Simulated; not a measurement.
## Structures of Sn₂Pb: which is lowest?

Plane-wave DFT with scalar-relativistic PAW potentials, cutoff 420 eV, Γ-centred meshes chosen by cell and gap, Gaussian smearing with energies taken to zero width. Every cell was relaxed (cell and atoms) in a run of its own, within the symmetry of its start. Functional: PBEsol.

Relaxed structures (starts from databases or built by putting these elements on another compound's sites):
A. I4/mcm, 6 atoms in the computed cell, a = 7.034 Å, c = 7.128 Å; sites (symmetry × multiplicity) Sn m.2m × 8, Pb 422 × 4; start: built
B. Fm-3m, 3 atoms in the computed cell, a = 7.327 Å; sites (symmetry × multiplicity) Sn -43m × 8, Pb m-3m × 4; start: built

Problem. Rank them by energy. Could pressure change the order?

Solution.
```tsv
structure	group	E − E(lowest) (meV/atom)	V (Å³/atom)	gap on mesh (eV)
A	I4/mcm	0.0	29.39	0.00
B	Fm-3m	56	32.77	0.00
```

A is lowest, 56 meV/atom under B. The lowest is also the densest of these, so pressure wouldn't bring one of the others in at first order. Other structures may lie lower than all of these, and vibrations aren't counted.

Spin-orbit coupling is left out, which matters for the bands of heavy elements. For Tl, Pb and Bi spin-orbit coupling shifts energies too.

Timing: of two timed runs behind this (PBEsol cell relaxation; inputs of 3 to 6 atoms), the shorter took 21 s of wall time and the longer 3.5 min, on one thread of AMD EPYC 7R43 (Zen 3) or Intel Xeon Platinum 8259CL (Skylake/Cascade Lake). The hosts were shared with other jobs. The program was a development build.
